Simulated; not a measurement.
YB₃C₃ in space group Pm-3n (No. 223; Y on 2a, B on 6d, C on 6c) at seven volumes, DFT-PBE with PAW potentials, scaled uniformly. One row is withheld.

| V (Å³/atom) | P (GPa) | gap on the k-mesh (eV) |
|---|---|---|
| 7.216 | 28.57 | 0.33 |
| 7.454 | 17.63 | 0.31 |
| 7.692 | 8.17 | 0.29 |
| 7.930 | -0.02 | 0.27 |
| 8.167 | ? | ? |
| 8.405 | -13.27 | 0.23 |
| 8.643 | -18.61 | 0.21 |

Task: Fit the shown pressures and predict the withheld one.

Result: Third-order Birch–Murnaghan: P = (3/2)B₀(x^(7/2) − x^(5/2))[1 + (3/4)(B′ − 4)(x − 1)] with x = (V₀/V)^(2/3). Least squares on the six rows gives V₀ = 7.929 Å³/atom, B₀ = 254.0 GPa, B′ = 3.76. At V = 8.167, x = 0.9805 and P = -7.11 GPa. The run itself gave -7.12 GPa.

Task: Do the same for the gap.

Result: A parabola in y = ln(V/V₀) gives E_g = 0.27 + (-0.7)y + (0)y² eV; at y = 0.0296 that is 0.25 eV. The run gave 0.25 eV.

The start of the workflow was typed in or built on a structure type; neither database checked (COD, Materials Project) lists it. Its standing as an ambient phase is unchecked. The PBE relaxation kept the symmetry of its start; whether a distortion lowers the energy is not shown. The run is not spin-polarised. Spin–orbit coupling is left out wherever it is not named.

Potentials: the earlier of the program's two PAW sets.
